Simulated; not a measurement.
A starting guess for C:

```xyz
2
Lattice="-1.6800 1.6800 0.9250 1.6800 -1.6800 0.9250 1.6800 1.6800 -0.9250" Properties=species:S:1:pos:R:3 pbc="T T T"
C      0.0000     0.0000     0.0000
C      0.0000     1.6800     0.4625
```

What pressure does the unnamed program at the PBEsol level (PAW) find here?

8.7 GPa.

Cell and atoms are relaxed under the start's symmetry. What changes?

The volume grows by 7.4 % and the energy changes by -2755 meV/atom; space group Fd-3m (from I4_1/amd). Structure at the end of this first relaxation, on a 14×14×14 k-mesh:
```xyz
2
Lattice="-1.2564 1.2564 1.7768 1.2564 -1.2564 1.7768 1.2564 1.2564 -1.7768" Properties=species:S:1:pos:R:3 pbc="T T T"
C      0.0000     0.0000     0.0000
C      0.0000     1.2564     0.8884
```

The PBEsol relaxation kept the symmetry operations of its start and gained those of cubic diamond.

Potentials: the earlier of the program's two PAW sets. The files were generated under PBE; for other functionals the program regenerates the frozen cores, and for LDA and PBEsol the local potential too.
